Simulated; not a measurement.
## Energy landscape near a MgTi structure

All numbers below come from an electronic-structure code, DFT PBE, scalar-relativistic, plane waves, PAW.

Cutoff 420 eV; k points 15×15×8 on the computed 2-atom cell (Γ-centred); Gaussian smearing, width 0.10 eV; no spin polarisation.

Reference cell:

```
Mg Ti
1.0
     2.89434    0.00000    0.00000
    -1.44717    2.50657    0.00000
     0.00000    0.00000    5.25892
Mg Ti
1 1
Direct
  0.00000 0.00000 0.00000
  0.66667 0.33333 0.50000
```

Each variant moves atoms of this cell by the vectors given, if any (Å), and then applies a symmetric strain (tensor components, Cartesian axes). The reference cell isn't relaxed at this level. Energies are per atom at zero smearing, counted from the lowest variant. Pressure is positive in compression.

1. no strain; moves: Mg1 (-0.025, 0.010, -0.036)
2. no strain; moves: Mg1 (0.375, 0.000, 0.000)
3. no strain; moves: Ti2 (0.123, 0.119, -0.146)
4. strain (xx yy zz yz xz xy, %) -2.25 -2.25 -3.74 0.00 0.00 0.00; moves: Mg1 (0.000, 0.000, -0.150); Ti2 (0.000, 0.000, 0.150)

```tsv
variant	ΔE (meV/atom)	P (GPa)	largest force (eV/Å)	space group
1	0.0	0.46	0.14	P1
2	25.1	0.60	0.30	Pm
3	24.7	0.97	0.59	P1
4	147.3	9.72	1.64	P3m1
```

Time and hardware: 4 timed runs behind this (PBE single point; inputs of 2 atoms) took 5.4 to 31 s of wall time each, on one thread (processor not recorded). The program was a development build.
